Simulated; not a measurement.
SrN, first-principles data

SrN (zinc blende, F-43m), a = 5.6703 Å, b = 5.6703 Å, c = 5.6703 Å, α = 90.00°, β = 90.00°, γ = 90.00°; the cell used has 2 atoms.

Space group F-43m (No. 216), zinc blende; conventional cell a = 5.670 Å, b = 5.670 Å, c = 5.670 Å, α = 90.00°, β = 90.00°, γ = 90.00°.

Method: plane-wave PAW PBEsol. Geometry: relaxed at this level of theory. Other levels are named where they apply.

**Cell and energy**

```json
{
 "volume_per_atom": "22.79 Å³",
 "density": "3.70 g/cm³",
 "Formation energy from the elements (no fitted shifts)": "0.16 eV/atom"
}
```

**Electronic structure**

```json
{
 "electronic_character": "metallic (no gap)",
 "Density of states at the Fermi level": "1.8 states/eV per atom (mean over ±0.08 eV)",
 "Gap with spin–orbit coupling": "none (metallic)"
}
```

**Mechanics**

```json
{
 "Bulk modulus (Birch–Murnaghan fit)": "51.4 GPa",
 "Pressure derivative B′": "4.0",
 "Elastic constants (relaxed ions, GPa)": "C11 = 50.2, C12 = 51.6, C44 = 18.1",
 "mechanical_stability": "unstable (C has a negative eigenvalue)"
}
```

**Phonons**

```json
{
 "highest_zone_centre_frequency": "311 cm⁻¹",
 "zone_centre_stability": "no imaginary mode at Γ"
}
```

The start of the workflow was typed in or built on a structure type; neither database checked (COD, Materials Project) lists it. Its standing as an ambient phase is unchecked. Symmetry was held in the PBEsol relaxation. Its formation energy is positive at this level, so the cell may be metastable or incomplete. With an odd number of electrons in the cell and no spin polarisation, the count alone makes it a metal. As this level gives no gap, shear constants depend on the k-mesh and smearing (Fermi–Dirac, 0.1 eV here). As this level gives no gap, phonon frequencies hold no LO–TO term and depend on the k-mesh and smearing (Fermi–Dirac, 0.1 eV here). On the denser mesh and wider smearing of the elastic run this cell carries a stress of 0.4 GPa. The references are the lowest solids computed at this level, not always the standard phases (solids in place of the gases). Scalar-relativistic: spin–orbit coupling is off unless named, which matters more the heavier the elements.

Potentials: the earlier of the program's two PAW sets. The files were generated under PBE; for other functionals the program regenerates the frozen cores, and for LDA and PBEsol the local potential too.
